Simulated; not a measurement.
**Question.** Each is relaxed and computed with plane-wave PAW PBE. Which is the only metal?
A. CaAlSiH, P3m1 (Ca on 1a, Al on 1c, Si on 1b, H on 1c)
B. AlSb, zinc blende
C. LaAl2Si2, P-3m1 (La on 1a, Al on 2d, Si on 2d)
D. Zr2SN2, P-3m1 (Zr on 2d, S on 1a, N on 2d)

**Answer.** C, LaAl2Si2, P-3m1 (La on 1a, Al on 2d, Si on 2d). LaAl2Si2: metal; CaAlSiH: gap 0.35 eV (indirect); AlSb: gap 1.24 eV (indirect); Zr2SN2: gap 0.60 eV (indirect). Standing as an ambient phase not checked: LaAl2Si2, P-3m1 (La on 1a, Al on 2d, Si on 2d); CaAlSiH, P3m1 (Ca on 1a, Al on 1c, Si on 1b, H on 1c); Zr2SN2, P-3m1 (Zr on 2d, S on 1a, N on 2d). All cells were relaxed under the symmetry of their starts (and spin orders); stability against distortions was not tested throughout. Rows with no word on spin ran without spin polarisation. Scalar-relativistic: spin–orbit coupling is off unless named, which matters more the heavier the elements.

Potentials: the later of the program's two PAW sets.
